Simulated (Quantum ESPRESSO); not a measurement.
```yaml
crystal:
  lattice:
    - [7.71857, 0.00000, 0.00000]
    - [0.00000, 7.71857, 0.00000]
    - [0.00000, 0.00000, 4.97406]
  atoms:
    - { symbol: Sr, position: [0.00000, 0.00000, 0.00000] }
    - { symbol: Sr, position: [0.50000, 0.50000, 0.50000] }
    - { symbol: I, position: [0.30191, 0.30191, 0.00000] }
    - { symbol: I, position: [0.69809, 0.69809, 0.00000] }
    - { symbol: I, position: [0.19809, 0.80191, 0.50000] }
    - { symbol: I, position: [0.80191, 0.19809, 0.50000] }
```
The cell comes from the Materials Project (a computed structure). It is SrI2 in P4₂/mnm; whether this form has been observed was not checked. Stability against distortions was not tested.

A lattice sum over point charges, one formal value an element (Sr +2, I -1), with no Sternheimer factor, costs far less than a self-consistent run. Taken along the main axis of each site's self-consistent tensor, it gives:

```
site                  V along that axis, point charges (a.u.)
--------------------  ---------------------------------------
Sr (atoms 1, 2)                                         0.001
I (atoms 3, 4, 5, 6)                                   -0.020
```

Problem. How do the values of PBE PAW (JTH datasets; density from pw.x of a modified build of Quantum ESPRESSO, gradients reconstructed from it by a script) compare?

Solution. 
| site | Vzz, PAW (a.u.) | PAW over point charges |
|---|---|---|
| Sr | -0.112 | – |
| I | -1.724 | 85 |
  Cores are frozen. Sr, I had no test against all-electron runs. Spin–orbit coupling is left out, a limit on I.
